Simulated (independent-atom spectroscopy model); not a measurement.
# X-ray reflectivity of VO₂ / Bi₂Se₃ / Ta / Si

Calculated: specular X-ray reflectivity by Parratt recursion with Névot-Croce roughness and Henke factors; no beam divergence or background; θ is the grazing angle of incidence, not 2θ. Photon energy 6930.3 eV; layers from the top.

| layer | density (g/cm³) | thickness (nm) | roughness of its top (nm) |
| --- | --- | --- | --- |
| VO₂ | 4.25 | 1.6 | 0.41 |
| Bi₂Se₃ | 6.41 | 4.48 | 0.53 |
| Ta | 15.6 | 10.1 | 0.39 |
| Si | 2.33 | substrate | 0.23 |

```
θ (°)  log₁₀ R
  0.1    -0.02
 0.15    -0.03
  0.2    -0.04
 0.25    -0.06
  0.3    -0.08
 0.35    -0.10
  0.4    -0.14
 0.45    -0.20
  0.5    -0.30
 0.55    -0.49
  0.6    -0.76
 0.65    -1.03
  0.7    -1.34
 0.75    -1.98
  0.8    -2.86
 0.85    -1.88
  0.9    -1.60
 0.95    -1.59
    1    -1.77
 1.05    -2.15
  1.1    -2.94
 1.15    -4.33
  1.2    -2.97
 1.25    -2.72
  1.3    -2.69
 1.35    -2.72
  1.4    -2.73
 1.45    -2.75
  1.5    -2.84
 1.55    -3.10
  1.6    -3.69
 1.65    -5.37
  1.7    -3.62
 1.75    -3.19
  1.8    -3.05
 1.85    -3.07
  1.9    -3.24
 1.95    -3.53
    2    -3.90
 2.05    -4.15
```

The reflectivity stays below one half from 0.5° on. Away from its ends the grid shows 3 minima deeper than 0.02 in log₁₀ R, and log₁₀ R is -4.2 at 2.05°.
